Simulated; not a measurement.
Input file for the program:

Input:
```yaml
crystal:
  lattice:
    - [0.0, 2.2376989282, 2.2376989282]
    - [2.2376989282, 0.0, 2.2376989282]
    - [2.2376989282, 2.2376989282, 0.0]
  atoms:
    - { symbol: Ta, position: [0.0, 0.0, 0.0] }
    - { symbol: C, position: [0.5, 0.5, 0.5] }
kpoints:
  mp_grid: { grid: [16, 16, 16] }
basis: { xc_grid: 2 }
hamiltonian:
  xc: pbe
  pseudopotentials: { kind: paw }
scf:
  occupations: { method: gaussian, width: 0.05 }
relax:
  f_tol: 0.01
  max_steps: 60
  cell: { stress_tol: 0.03 }
output: { eigenvalues: true }
```

Output (shortened):

```
Pseudopotential: Ta, paw, valence charge 13
Pseudopotential: C, paw, valence charge 4
Functional definition: PBE
Crystal: 2 atoms, lattice volume = 22.410 Å³
Basis set: ecut = 420 eV, 411 PW (Γ), exchange–correlation on 48×48×48 points (8 copies of the dense FFT grid, shifted against one another)
Bands: 13, of which v1, the nominal top of the filled ones, is band 9 counted from 1 (8 counted from 0)
Symmetry: 48 space group operations
Space group: Fm-3m (ITA 225), of the structure as read, at distance tolerance 2.8e-5 Å
k-points: 145 of 4096
SCF iter   1: F=—  HF=-10184.390446 eV  |F-HF|=—  |Δ(HF+E_count)|=         —  Δρ=1.99e-3  dr2=7.48e-4  ethr=1.77e-3  ⟨swp⟩=6.0  Hψ=10017  notcnv=0
preconditioner: auto → none
SCF iter   2: F=—  HF=-10184.390346 eV  |F-HF|=—  |Δ(HF+E_count)|=   1.01e-4  Δρ=9.97e-4  dr2=1.46e-4  ethr=4.40e-6  ⟨swp⟩=2.3  Hψ=3830  notcnv=0
SCF iter   3: F=—  HF=-10184.390397 eV  |F-HF|=—  |Δ(HF+E_count)|=   5.16e-5  Δρ=1.22e-4  dr2=1.62e-6  ethr=8.60e-7  ⟨swp⟩=2.1  Hψ=2398  notcnv=0
SCF iter   4: F=—  HF=-10184.390397 eV  |F-HF|=—  |Δ(HF+E_count)|=   3.98e-7  Δρ=3.11e-5  dr2=5.78e-8  ethr=9.52e-9  ⟨swp⟩=2.0  Hψ=2977  notcnv=0
iter 5 did not close the SCF: its close was put off for the readings that it lacked (scf_convergence_deferred on its scf_iter line)
SCF iter   5: F=-10184.390397 eV  HF=-10184.390397 eV  |F-HF|=1.32e-9  |Δ(HF+E_count)|=   6.13e-8  Δρ=6.27e-6  dr2=2.78e-9  ethr=3.40e-10  ⟨swp⟩=2.4  Hψ=2673  notcnv=0
SCF iter   6: F=-10184.390397 eV  HF=-10184.390397 eV  |F-HF|=9.09e-12  |Δ(HF+E_count)|=   1.91e-9  Δρ=4.02e-7  dr2=1.48e-11  ethr=1.63e-11  ⟨swp⟩=3.0  Hψ=6309  notcnv=0
SCF 1 converged in 6 iterations: F = -10184.390397 eV  dr2 = 1.48e-11
relax step   1: F+E_penalty+E_count = -10184.39039683 eV  Δ(F+E_penalty+E_count) = +0.000e0 eV  max|allowed force component| = 0.0 eV/Å  Δτ_max = 0.0000 Å  P = -0.001 GPa  Ω = 22.410 Å³  (6 SCF iters, dr2 threshold 1.00e-7 eV, accepted)
Crystal: 2 atoms, lattice volume = 22.410 Å³
iter 1 solved again at ethr=5.81e-8 eV; its pass at ethr=3.10e-3 eV (dr2=9.88e-6 eV) is discarded
SCF iter   1: F=—  HF=-10184.390398 eV  |F-HF|=—  |Δ(HF+E_count)|=         —  Δρ=6.53e-7  dr2=1.20e-10  ethr=5.81e-8  ⟨swp⟩=3.2  Hψ=15053  notcnv=0
preconditioner: auto → none
SCF iter   2: F=—  HF=-10184.390397 eV  |F-HF|=—  |Δ(HF+E_count)|=   1.15e-6  Δρ=5.78e-7  dr2=8.68e-11  ethr=1.00e-12  ⟨swp⟩=3.4  Hψ=4210  notcnv=0
SCF iter   3: F=—  HF=-10184.390397 eV  |F-HF|=—  |Δ(HF+E_count)|=  1.27e-11  Δρ=3.84e-7  dr2=3.48e-11  ethr=1.00e-12  ⟨swp⟩=1.0  Hψ=1885  notcnv=0
iter 4 did not close the SCF: its close was put off for the readings that it lacked (scf_convergence_deferred on its scf_iter line)
SCF iter   4: F=-10184.390397 eV  HF=-10184.390397 eV  |F-HF|=5.46e-12  |Δ(HF+E_count)|=  1.82e-12  Δρ=1.18e-7  dr2=4.21e-12  ethr=1.00e-12  ⟨swp⟩=1.1  Hψ=1929  notcnv=0
iter 5 did not close the SCF: its close was put off for the readings that it lacked (scf_convergence_deferred on its scf_iter line)
SCF iter   5: F=-10184.390397 eV  HF=-10184.390397 eV  |F-HF|=0.00e0  |Δ(HF+E_count)|=  3.64e-12  Δρ=5.01e-8  dr2=6.63e-13  ethr=1.00e-12  ⟨swp⟩=1.0  Hψ=1885  notcnv=0
iter 6 did not close the SCF: its close was put off for the readings that it lacked (scf_convergence_deferred on its scf_iter line)
SCF iter   6: F=-10184.390397 eV  HF=-10184.390397 eV  |F-HF|=1.82e-12  |Δ(HF+E_count)|=    0.00e0  Δρ=3.60e-8  dr2=3.75e-13  ethr=1.00e-12  ⟨swp⟩=1.0  Hψ=1885  notcnv=0
iter 7 did not close the SCF: its close was put off for the readings that it lacked (scf_convergence_deferred on its scf_iter line)
SCF iter   7: F=-10184.390397 eV  HF=-10184.390397 eV  |F-HF|=3.64e-12  |Δ(HF+E_count)|=  3.64e-12  Δρ=1.10e-8  dr2=3.19e-14  ethr=1.00e-12  ⟨swp⟩=1.0  Hψ=1885  notcnv=0
SCF iter   8: F=-10184.390397 eV  HF=-10184.390397 eV  |F-HF|=0.00e0  |Δ(HF+E_count)|=  3.64e-12  Δρ=2.23e-9  dr2=1.37e-15  ethr=1.00e-12  ⟨swp⟩=3.0  Hψ=5882  notcnv=0
SCF 2 converged in 8 iterations: F = -10184.390397 eV  dr2 = 1.37e-15
relax step   2: F+E_penalty+E_count = -10184.39039683 eV  Δ(F+E_penalty+E_count) = -7.276e-12 eV  max|allowed force component| = 0.0 eV/Å  Δτ_max = 0.0000 Å  P = -0.001 GPa  Ω = 22.410 Å³  stress off target by 1.28e-3 GPa  SCF on the basis re-selected at this …
basis re-selected at this cell: Δ(F+E_penalty+E_count) = -7.276e-12 eV, ΔP = +0.000 GPa vs the last step
the relaxation is at rest under the 48 symmetry operations that the run kept from its start: a minimum is not shown …
SCF converged after 8 iterations
Stability not checked: this state was not tested for a lower state beside it, because too few of the mixer's solves of this state at the end of the SCF gave a …
Free energy (F): -10184.390397 eV
Harris-Foulkes:  -10184.390397 eV  (|F-HF|=0.00e0)
Internal energy: -10184.389958 eV  (E = F + TS)
E sigma→0 (E₀):  -10184.390178 eV
Entropy (-TS):   -0.000438 eV (-0.219 meV/atom)
Fermi energy:    19.700165 eV
--- Per-component energies (eV) ---
  E_band       = -69.003244
  E_kinetic    = 456.178217
  E_local      = -560.898962  (includes V_loc(G=0)·N_el)
  E_nonlocal   = 40.797618
  E_hartree    = 190.113284
  E_xc         = -267.892232
  E_vxc        = -265.469479  (∫ρ·V_xc dr)
  E_paw        = -8495.818239  (= ΣΔE_a)
  E_vpaw       = -119.837371  (= ΣTr[D̂ρ^β])
  E_aug_tail   = 0.000164  (compensation charges beyond the density's cutoff)
  E_ewald      = -1546.869808
  E_smearing   = -0.000438  (= −TS)
  E_closure    = 0.000000  (closes the sum)
  Σ components = -10184.390397   (vs F -10184.390397, Δ=0.00e0)
  [band-id]    e_kinetic+e_local+e_nonlocal+2·e_hartree+e_vxc+e_vpaw+e_augmentation_tail = -69.003244   (vs E_band -69.003244, Δ=3.16e-7)
--- Forces (eV/Å), atoms counted from 1 ---
  atom   1  Ta     0.00000000     0.00000000     0.00000000
  atom   2  C      0.00000000     0.00000000     0.00000000
  max |Σ_I F_I| component: 0.0 eV/Å
--- Stress (GPa, compression-positive) ---
       -0.001279       0.000000       0.000000
        0.000000      -0.001279       0.000000
        0.000000       0.000000      -0.001279
  P = ⅓ Tr σ = -0.0013 GPa (-0.013 kbar)
--- Band table (eV; the first three rows and the last of 145) ---
  k-point 0: bands = ["-49.0563", "-15.3277", "-15.3277", "-15.3277", "5.0256", "18.4252", "18.4252", "18.4252", "19.2473", "19.2473", "19.2473", "20.3798", "20.3798"]
  k-point 1: bands = ["-49.0547", "-15.3551", "-15.3305", "-15.3305", "5.1331", "17.8235", "18.1633", "18.1633", "18.9034", "18.9034", "19.6107", "21.1995", "21.1995"]
  k-point 2: bands = ["-49.0500", "-15.4325", "-15.3383", "-15.3383", "5.4476", "16.7967", "17.3005", "17.3005", "19.0785", "19.0785", "20.0217", "22.5207", "22.5207"]
  k-point 144: bands = ["-48.9985", "-15.7513", "-15.7513", "-15.5752", "7.9734", "14.4959", "14.7693", "14.7693", "21.3178", "21.3178", "23.7649", "24.6057", "25.9691"]
--- Relaxed structure (1 steps of the walk, 1 accepted, 1 SCFs on fresh bases) ---
  F+E_penalty+E_count = -10184.39039683 eV   max|allowed force component| = 0.0 eV/Å   (the final SCF, on the basis selected at the relaxed cell)
  cell:  # Å, volume = 22.4096 Å³
    - [0.0, 2.2376989282, 2.2376989282]
    - [2.2376989282, 0.0, 2.2376989282]
    - [2.2376989282, 2.2376989282, 0.0]
  atoms:
    - { symbol: Ta, position: [0.0, 0.0, 0.0] }
    - { symbol: C, position: [0.5, 0.5, 0.5] }
```

Cost: very roughly 5 core-seconds on shared cores.

Symmetry was held in the PBE relaxation. The run is not spin-polarised. Scalar-relativistic: spin–orbit coupling is off unless named, which matters more the heavier the elements.

Potentials: the later of the program's two PAW sets.

The program is a plane-wave DFT code.
